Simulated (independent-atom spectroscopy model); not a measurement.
Zr₂Ni₁₂P₇: calculated X-ray and electron spectroscopy data

Density 7.431 g/cm³ (from a DFT-relaxed cell); formula mass 1100 g/mol; mass fractions Zr 16.5 %, Ni 63.8 %, P 19.7 %.

**Electron-excited X-ray lines.** Calculated thin-foil intensities (RBEB ionisation, xraylib yields and rates) for an ideal detector. Only a fixed set of main lines is modelled (Kα, Kβ; from Sc Lℓ, Lη, Lα, Lβ1-4,6,15, Lγ1-3; from Gd Mα and Mβ, which are rough), and Siegbahn partners within 80 eV are merged at their weighted mean. Lines under 0.5 % are left out.

Conditions: 200 keV beam, spectrum up to 20 keV.

| energy (keV) | assignment | relative intensity |
| --- | --- | --- |
| 0.743 | Ni Lℓ | 6.9 |
| 0.760 | Ni Lη | 1.8 |
| 0.851 | Ni Lα1,2 | 93.4 |
| 0.868 | Ni Lβ1 | 25.7 |
| 0.940 | Ni Lβ3,4 | 5.0 |
| 1.792 | Zr Lℓ | 0.70 |
| 2.010 | P Kα1,2 | 53.6 |
| 2.042 | Zr Lα1,2 | 18.1 |
| 2.124 | Zr Lβ1 | 7.5 |
| 2.136 | P Kβ1,3 | 2.4 |
| 2.196 | Zr Lβ3,4 | 1.2 |
| 7.472 | Ni Kα1,2 | 100.0 |
| 8.265 | Ni Kβ1,3 | 13.6 |
| 15.691 | Zr Kα2 | 3.2 |
| 15.775 | Zr Kα1 | 6.1 |
| 17.662 | Zr Kβ1,3 | 1.5 |

**Electron mean free paths.** Calculated: TPP-2M for λ, Dirac partial waves of free atoms for elastic scattering, and the effective attenuation length L = λ(1 − 0.738 ω), ω being the single-scattering albedo. The TPP-2M gap parameter is set to 0, which shortens the paths if the solid is an insulator. Both formulas are extrapolated above 2 keV.

TPP-2M valence count per formula unit: 163; free-electron plasmon energy 30.2 eV.

```tsv
energy (eV)	inelastic λ (nm)	elastic (nm)	transport (nm)	albedo	attenuation length (nm)
300	0.738	0.361	1.07	0.408	0.516
348	0.808	0.391	1.25	0.392	0.574
1400	2.17	0.862	6.79	0.242	1.78
2000	2.86	1.07	11.2	0.203	2.44
5000	6.02	1.98	44.8	0.118	5.49
7450	8.39	2.64	85.0	0.090	7.83
8000	8.90	2.79	95.3	0.085	8.34
10000	10.7	3.28	136	0.073	10.2
```

**Core-loss edges.** Simulated for a thin specimen: atoms × partial cross section (first Born approximation, Dirac-Hartree-Slater continuum), single scattering, no white lines or giant resonances. The tabulated P 2p energy lies about 5 eV above that of elemental phosphorus, near the values of phosphates. Listed are K, p, d and f edges from 35 to 3200 eV; where a pair is split by more than 0.35 of the window only the lower edge is given, and overlap of windows is ignored.

Conditions: 200 keV beam, collection semi-angle 20 mrad, window 100 eV.

```
edge (eV)  assignment  relative intensity  cross section (b)
       66     Ni M2,3                80.6              31700
      135      P L2,3               100.0              67400
      179     Zr M4,5                18.3              43100
      330     Zr M2,3                 2.0               4820
      853     Ni L2,3                 5.2               2030
     2146         P K               0.093               62.6
     2223       Zr L3               0.052                124
```

**X-ray fluorescence.** Calculated with the Sherman equation for a thick sample under monochromatic light: primary fluorescence only, ideal detector. Only a fixed set of main lines is modelled (Kα, Kβ; from Sc Lℓ, Lη, Lα, Lβ1-4,6,15, Lγ1-3; from Gd Mα and Mβ, which are rough), and Siegbahn partners within 80 eV are merged at their weighted mean. Lines under 1 keV or 0.3 % are left out.

Conditions: 12 keV photons, incidence 30°, take-off 60° from the surface.

```
energy (keV)  assignment  relative intensity  depth (μm)
       7.472    Ni Kα1,2               100.0         4.7
       8.265    Ni Kβ1,3                14.8         5.1
```

The depth is the 1/e sampling depth of each line in this geometry.
